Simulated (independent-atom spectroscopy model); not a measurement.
Angle-resolved photoemission from 4 nm Sn on SrTiO₃

Simulated: angle-resolved photoelectron peak ratio of a uniform film on a substrate, with effective attenuation lengths from TPP-2M inelastic mean free paths (nominal band gaps) corrected for elastic scattering by the single-scattering albedo, Dirac-Hartree-Slater cross sections, magic-angle geometry in the dipole approximation. Angles are from the surface normal. Film Sn (6.61 g/cm³) on SrTiO₃ (5.12 g/cm³), photon energy 1486.7 eV, peaks Sn 3d5/2 (film) and O 1s (substrate).

Attenuation lengths: 1.85 nm for the film peak in the film, 1.78 nm for the substrate peak in the film and 1.58 nm in the substrate.

The ratio is R = R∞·[1 − exp(−d/(L_f cos θ))]/exp(−d/(L_s cos θ)), with L_f and L_s the first two lengths and R∞ = 3.878 the ratio of the bulk signals, which holds the third.

| emission angle (°) | film/substrate ratio |
| --- | --- |
| 0 | 32.5 |
| 10 | 33.8 |
| 20 | 38.1 |
| 30 | 47.7 |
| 40 | 68.6 |
| 45 | 88.7 |
| 50 | 124 |
| 55 | 191 |
